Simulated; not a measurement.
# rocksalt-structured ThP

The computed numbers are results of PBE with spin–orbit coupling (two-component spinors) in a plane-wave PAW code at 420 eV, 10×10×10 k-mesh, Gaussian smearing of 0.05 eV. The datasets are the program's generated set soft_2.

```xyz
2
Lattice="0.0000 2.9260 2.9260 2.9260 0.0000 2.9260 2.9260 2.9260 0.0000" Properties=species:S:1:pos:R:3 pbc="T T T"
Th    2.9260    2.9260    2.9260
P     0.0000    0.0000    0.0000
```

The start was a prototype's sites filled with these elements; the Crystallography Open Database holds the compound in this structure.

The run above is the reference. The same cell was run again with other input settings; several of them aren't fit for production, so the rows show the settings' effect and aren't properties of the material.

| keys changed | outcome | ΔE (meV/atom) | P (GPa) | gap on the mesh (eV) | cell moment (μB) | largest force component (eV/Å) | SCF iterations | rough core-seconds | new warnings |
| --- | --- | --- | --- | --- | --- | --- | --- | --- | --- |
| none (reference) | converged | 0.0 | 0.0 | metal | 0.00 (no moment typed) | 0.000 | – | – | – |
| hamiltonian.xc: "pbe" → "pbesol"; scf.mixing.preconditioner: "resta" | converged | – | -3.3 | metal | 0.00 (no moment typed) | 0.000 | 7 | 16 | – |
| hamiltonian.hubbard: {"sites": [{"species": "Th", "l": "f", "u_eff": 2.0}], "double_counting": "fll"} | converged | – | 1.1 | metal | 0.00 (no moment typed) | 0.000 | 7 | 40 | filled band counts differ across k points |
| accuracy: "high"; scf.convergence.dr2_threshold: 1e-11 | converged | 0.0 | 0.0 | metal | 0.00 (no moment typed) | 0.000 | 9 | 20 | – |
| scf.n_extra_bands: 16; scf.initial_density.chi_scale: 0.3 | converged | 0.0 | 0.0 | metal | 0.00 (no moment typed) | 0.000 | 7 | 24 | – |

These changes also left energy (to 0.1 meV/atom), pressure, gap, moment and forces as in the reference: scf.eigensolver.kind: "davidson" | scf.convergence.dr2_threshold: 1e-09 | scf.initial_density.chi_scale: 0.1 | scf.algorithm: "density_mixing".

ΔE is the energy with the smearing extrapolated to zero. It is left out where the change alters the Hamiltonian or the spin treatment. The varied runs start from atomic densities (corrected by the program's trained start where that serves), with the default search for lower states unless a row changes it.

(1) What happens with these changes: hamiltonian.hubbard: {"sites": [{"species": "Th", "l": "f", "u_eff": 4.0}], "double_counting": "fll"}?

Answer:

(1) outcome converged, P (GPa) 2.3, gap on the mesh (eV) metal, cell moment (μB) 0.00 (no moment typed), largest force component (eV/Å) 0.000, SCF iterations 8, rough core-seconds 40, new warnings filled band counts differ across k points.

Changing scf.eigensolver.kind only steers the path to self-consistency, so the energy stays within 0.5 meV/atom.

Changing scf.initial_density.chi_scale only steers the path to self-consistency, so the energy stays within 0.5 meV/atom.

Changing scf.algorithm only steers the path to self-consistency, so the energy stays within 0.5 meV/atom.

Hardware used for the timed runs behind this: 4 threads of Arm Neoverse N1. The hosts were shared with other jobs. The program was a development build.
